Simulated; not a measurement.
The relaxed structure here is a generated cell of AlNi3: the first start was made by a random draw of sites in a space group, and the end was not matched to a known phase here, so it may be hypothetical. Known forms of AlNi3 include space group No. 221.

The end point of a relaxation of AlNi₃. Space group Pmmm (No. 47). Computed with PBE (plane waves to 420 eV, PAW, scalar-relativistic).

Space group Pmmm (No. 47); a = 2.4816 Å, b = 3.9773 Å, c = 6.8718 Å, α = β = γ = 90.00°

```csv
atom,site,symmetry,x,y,z
Al,1e,mmm,0.0000,0.5000,0.0000
Ni,2r,mm2,0.0000,0.5000,0.3337
Ni,1b,mmm,0.5000,0.0000,0.0000
```

For AlNi3, the volume per atom comes out as 16.96 Å³ and the band gap is zero (metallic). The density of states at the Fermi level is about 1.5 states/eV/atom (0.05 eV Fermi–Dirac broadening, 19×12×7 k-mesh) and the magnetic moment is net 0.33 μB/atom, ferromagnetic. The shortest distances comes out as Ni–Ni 2.29 Å; Al–Ni 2.29 Å; Al–Al 2.48 Å. The k-mesh is 19×12×7.

Spin state reached: ferromagnetic (net 0.33 μB/atom), from parallel starting moments; other spin orders were not run from this start.

The run could not lose the symmetry of its start, so the end can be a saddle point.
